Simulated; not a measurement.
According to PBE in a plane-wave PAW code, Li$_{2}$CN$_{2}$ in the tetragonal phase (I4/mmm; N on 4e, C on 2a, Li on 4d) relaxes to a = 3.705 Å, c = 8.719 Å. C has 2 nearest neighbours from 1.24 Å (linear). Against the elements it lies at -0.67 eV/atom, with no fitted shifts.

It is gapped at this level: 3.75 eV (direct). The valence maximum lies at M and the conduction minimum at M. Electrons at the band edge weigh 0.57, 0.57, 2.4 mₑ (principal values).

The bulk modulus is 45.6 GPa.

The workflow started from an entry of the Crystallography Open Database (COD). Its standing as an ambient phase is unchecked. The cell was relaxed with PBE under the symmetry of its start; its stability against distortions is not shown here. The references are the lowest solids computed at this level, not always the standard phases (solids in place of the gases).

Potentials: the later of the program's two PAW sets.
